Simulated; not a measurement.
# AcSe (rocksalt structure)

Level of theory: DFT, r²SCAN, scalar-relativistic, no spin polarisation; plane waves to 600 eV with PAW datasets, 10×10×10 k-mesh, Gaussian smearing of 0.05 eV. The datasets are the program's generated set soft_2.

```cif
data_structure
_symmetry_space_group_name_H-M 'P 1'
_symmetry_Int_Tables_number 1
_cell_length_a 4.4652
_cell_length_b 4.4652
_cell_length_c 4.4652
_cell_angle_alpha 60.000
_cell_angle_beta 60.000
_cell_angle_gamma 60.000
_cell_volume 62.95
loop_
_atom_site_label
_atom_site_type_symbol
_atom_site_fract_x
_atom_site_fract_y
_atom_site_fract_z
_atom_site_occupancy
Ac1 Ac 0.50000 0.50000 0.50000 1
Se1 Se 0.00000 0.00000 0.00000 1
```

The structure was built from a prototype; whether the compound forms in it isn't claimed.

The cell above was scaled in volume, its shape and atoms being fixed by the lattice's symmetry. Energies are counted from the cell above.

Cell and atoms are those of this level's equilibrium.

```
V (Å³/atom)  ΔE (meV/atom)  P (GPa)
      30.22           12.0      3.1
      30.85            3.0      1.5
      31.48            0.0      0.1
      32.11            2.3     -1.2
      32.74            9.4     -2.4
      33.68           28.0     -3.9
```

What do the points give for the equilibrium volume, the bulk modulus and its pressure derivative (third-order Birch–Murnaghan)?

V0 = 31.51 Å³/atom, B0 = 68 GPa, B0′ = 4.4.

B0·V0 = 67.6 GPa × 31.51 Å³ = 13.30 eV/atom sets the scale: near the minimum ΔE ≈ ½ B0 V0 x², with x = V/V0 − 1, and a pressure of 0.7 GPa squeezes the volume by about 1 %. At the ends of the curve: x = −4.1 % predicts 11.1 meV/atom and the run gives 12.0; x = +6.9 % predicts 31.6 meV/atom and the run gives 28.0. Compression costs more and expansion less than the parabola says, since the crystal stiffens as it shrinks; B0′ measures that.

For elements this heavy, spin–orbit coupling would shift levels and gaps; it isn't included here. The cell is a metal with an odd number of electrons, and spin polarisation wasn't tried.

Timing: 6 of the runs behind this (r2SCAN single point; inputs of 2 atoms) needed 15 to 54 s of wall time each (median 16 s), on 2 threads of Arm Neoverse N1. Launch command: `dft run input.yaml --threads 2 --pin off --max-ram 3072MiB --backend cpu --events-out ev --progress --plain --runs-dir out`. The hosts were shared with other jobs. The program was a development build.
